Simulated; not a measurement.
The calculation used DFT PBE, scalar-relativistic, plane waves, PAW. All cells share a 420 eV cutoff and Γ-centred k meshes spaced at most about 0.3 Å⁻¹ (about 0.25 or finer for metals, 2π included). No spin polarisation.

These are static total energies at zero pressure.

Two relaxed structures of Te2Os:

A.

```yaml
crystal:
  lattice:
    - [0.00000, 3.27005, 3.27005]
    - [3.27005, 0.00000, 3.27005]
    - [3.27005, 3.27005, 0.00000]
  atoms:
    - { symbol: Te, position: [0.25000, 0.25000, 0.25000] }
    - { symbol: Te, position: [0.75000, 0.75000, 0.75000] }
    - { symbol: Os, position: [0.00000, 0.00000, 0.00000] }
```

B.

```yaml
crystal:
  lattice:
    - [6.47201, 0.00000, 0.00000]
    - [0.00000, 6.47201, 0.00000]
    - [0.00000, 0.00000, 6.47201]
  atoms:
    - { symbol: Te, position: [0.37212, 0.12788, 0.87212] }
    - { symbol: Te, position: [0.12788, 0.87212, 0.37212] }
    - { symbol: Te, position: [0.87212, 0.37212, 0.12788] }
    - { symbol: Te, position: [0.62788, 0.62788, 0.62788] }
    - { symbol: Te, position: [0.37212, 0.37212, 0.37212] }
    - { symbol: Te, position: [0.12788, 0.62788, 0.87212] }
    - { symbol: Te, position: [0.87212, 0.12788, 0.62788] }
    - { symbol: Te, position: [0.62788, 0.87212, 0.12788] }
    - { symbol: Os, position: [0.00000, 0.50000, 0.50000] }
    - { symbol: Os, position: [0.50000, 0.50000, 0.00000] }
    - { symbol: Os, position: [0.50000, 0.00000, 0.50000] }
    - { symbol: Os, position: [0.00000, 0.00000, 0.00000] }
```

Question: Which is lower in energy, and by how much?

Answer: B is lower, by 0.31 eV/atom. Counting Te atoms around Os (those within 1.25 times the shortest such distance or 1.15 times the sum of covalent radii), A has Os 8 and B has Os 6. B holds Te–Te pairs (shortest 2.87 Å); in A the shortest Te–Te distance is 3.27 Å, near bonding range too. The denser one is the lower, and pressure would at first widen the difference. In A, around Te lie 4 Os at 2.83 Å and 6 Te at 3.27 Å; Os has 8 Te at 2.83 Å. In B, Te is surrounded by 3 Os at 2.68 Å and 1 Te at 2.87 Å; Os has 6 Te at 2.68 Å. Origin: A, invented; B, reached from a Materials Project cell.

These runs have no spin–orbit coupling, which can matter for Os and Te. Cells relaxed within their symmetry can be saddle points.
